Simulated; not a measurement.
**Computed frozen-phonon scan: Al5W (space group P6_322)**

Al5W (space group P6_322)

```
Al5W
1.0
    4.83998     0.00000     0.00000
   -2.41999     4.19154     0.00000
    0.00000     0.00000     8.75417
Al W
10 2
Direct
  0.00000   0.00000   0.75000
  0.00000   0.00000   0.25000
  0.33333   0.66667   0.75000
  0.66667   0.33333   0.25000
  0.33825   0.33825   0.00000
  0.00000   0.33825   0.50000
  0.66175   0.00000   0.00000
  0.66175   0.66175   0.50000
  0.00000   0.66175   0.00000
  0.33825   0.00000   0.50000
  0.33333   0.66667   0.25000
  0.66667   0.33333   0.75000
```

The atoms are displaced by Q × the pattern below (from a DFPT mode at Γ, largest move 1; Q in Å), at fixed cell. It is one choice among 2 degenerate patterns.

| atom | x | y | z |
|---|---|---|---|
| Al1 | 0.000 | -0.667 | 0.000 |
| Al2 | 0.000 | 0.667 | 0.000 |
| Al3 | 0.000 | 0.947 | 0.000 |
| Al4 | 0.000 | -0.947 | 0.000 |
| Al5 | -0.011 | 0.340 | -0.941 |
| Al6 | 0.011 | 0.340 | 0.941 |
| Al7 | 0.577 | 0.000 | 0.000 |
| Al8 | 0.011 | -0.340 | -0.941 |
| Al9 | -0.011 | -0.340 | 0.941 |
| Al10 | -0.577 | 0.000 | 0.000 |
| W11 | 0.000 | 0.061 | 0.000 |
| W12 | 0.000 | -0.061 | 0.000 |

These are LDA (plane waves to 420 eV, PAW, scalar-relativistic) values and carry that method's errors. k mesh 9×9×5 (Γ-centred), Fermi-Dirac smearing 0.05 eV. E stands for the smeared free energy. Stress and pressure are positive under compression. With partly filled bands, energies and forces of such displacements shift with the k mesh and the smearing. Al5W is run without spin polarisation. Al5W was relaxed with its symmetry unable to fall. Spin-orbit coupling is left out, though W is heavy. This structure of Al5W comes from the Materials Project and wasn't matched to a measured cell, so whether it has been observed is unchecked. ΔE is measured from the undisplaced structure.

| Q (Å) | ΔE (eV/cell) | P (GPa) | −dE/dQ from forces (eV/Å) |
|---|---|---|---|
| -0.280 | 2.038 | 5.1 | 15.933 |
| -0.233 | 1.374 | 3.5 | 12.601 |
| -0.187 | 0.857 | 2.2 | 9.632 |
| -0.140 | 0.471 | 1.2 | 6.945 |
| -0.093 | 0.205 | 0.5 | 4.477 |
| -0.047 | 0.050 | 0.1 | 2.176 |
| 0.000 | 0.000 | 0.0 | 0.000 |
| 0.047 | 0.049 | 0.1 | -2.086 |
| 0.093 | 0.194 | 0.5 | -4.111 |
| 0.140 | 0.432 | 1.1 | -6.100 |
| 0.187 | 0.763 | 2.0 | -8.077 |
| 0.233 | 1.186 | 3.1 | -10.063 |
| 0.280 | 1.703 | 4.4 | -12.076 |

Key numbers:

The energy at Q = 0.280 Å is 1703 meV/cell. Space group of the distorted cell: C222_1 (No. 20), lowered from P6_322. Symmetry of the curve: not even: the negative side lies higher at ±0.280 Å. Shape of the curve: a single well with its minimum at or next to zero displacement. Harmonic wavenumber from the curvature (finite differences): 249 cm⁻¹. Wavenumber by perturbation theory (DFPT, on another k mesh): 249 cm⁻¹.

The 13 points together took about 6 core-minutes (a rough figure).

(A displaced cell: forces are minus the slopes of the energy, force constants its curvatures, and phonons follow from these.)
